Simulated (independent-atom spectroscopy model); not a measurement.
Calculated for a thin film: kinematic factor at the mean atomic weight, Rutherford cross section in the laboratory frame with L'Ecuyer screening, area = atoms × cross section. Energy loss, isotope splitting and nuclear resonances are left out, resolution is ideal, and atoms about as light as the ion give no peak. Conditions: 2 MeV ⁴He ions, scattering angle 120°.

Q: Which composition gives this spectrum?

| energy (keV) | relative intensity |
| --- | --- |
| 1695 | 19.0 |
| 1834 | 100.0 |

In this model the signal per atom, relative to the largest, is 0.316 for the peak at 1695, 1.00 for the peak at 1834.

A. La₅Ge₃
B. La₂Ge₃
C. La₄Ge₇
D. La₃Ge₅

A: A. Assignments: 1695 Ge, 1834 La. Intensity over signal per atom gives Ge 19.0/0.316 ≈ 60, La 100.0/1.00 ≈ 100, in the ratio 3 : 5.
